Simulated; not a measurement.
**Yb2Sn3 and its competing phases**

These are results of DFT PBE, scalar-relativistic, plane waves, PAW, not measurements. All cells share a 420 eV cutoff and Γ-centred k meshes spaced about 0.3 Å⁻¹ or finer (0.25 for metals, 2π included). No spin polarisation.

The zero of energy is the elements' standard structures at the same level; no fitted shifts are applied. The references include grey tin.

All energies are static (0 K, no zero-point motion). The 4f shell of Yb is treated without a Hubbard U.

The competitors are the elements and 6 reference phases of this chemical system (from databases or known types: Yb2Sn, Yb3Sn5, Yb5Sn3, Yb5Sn4, YbSn, YbSn3), relaxed at the same level; other known phases may be missing.

The candidate was reached from: a relaxed cell, shaken at random and relaxed again.

```
Yb Sn
1.0
     4.50064    0.00000    0.00000
     2.23281    5.37017    0.00000
     0.03944    2.42708    6.07556
Yb Sn
2 3
Direct
  0.35319 0.29040 0.20241
  0.64681 0.70960 0.79759
  0.00000 0.00000 0.00000
  0.32566 0.34875 0.67487
  0.67434 0.65125 0.32513
```

The lowest competing mixture at this composition:

```json
{"phase": "Yb3Sn5", "space group": "Cmcm (No. 63)", "source": "COD", "share of atoms": "0.8000", "ΔE_f (eV/atom)": "-0.520"}
{"phase": "YbSn", "space group": "P4/mmm (No. 123)", "source": "COD", "share of atoms": "0.2000", "ΔE_f (eV/atom)": "-0.617"}
```

Question: What are the hull's energy here, the candidate's formation energy and its margin?

Answer: The hull lies at -0.539 eV/atom, the weighted sum of the last column. The candidate has -0.463 eV/atom, which is 76 meV/atom above it. It is metastable at best. Phonons aren't part of this comparison.
